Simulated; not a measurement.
In DFT-r²SCAN with PAW potentials, HfTc in the CsCl type structure (Pm-3m) relaxes to a = 3.250 Å. Its formation energy from the elements is -0.50 eV/atom, with no fitted shifts.

Electronic character: metallic (no gap).

The workflow started from a Materials Project entry (that database holds measured and hypothetical structures alike); the Crystallography Open Database files this formula in space group No. 221, but the cells were not matched. Whether it is the stable phase at ambient conditions was not checked. The cell was relaxed with r²SCAN under the symmetry of its start; whether a distortion lowers the energy is not shown. The run is not spin-polarised. The references are the lowest solids computed at this level, not always the standard phases. Scalar-relativistic: spin–orbit coupling is off unless named, which matters more the heavier the elements.

Potentials: the later of the program's two PAW sets.
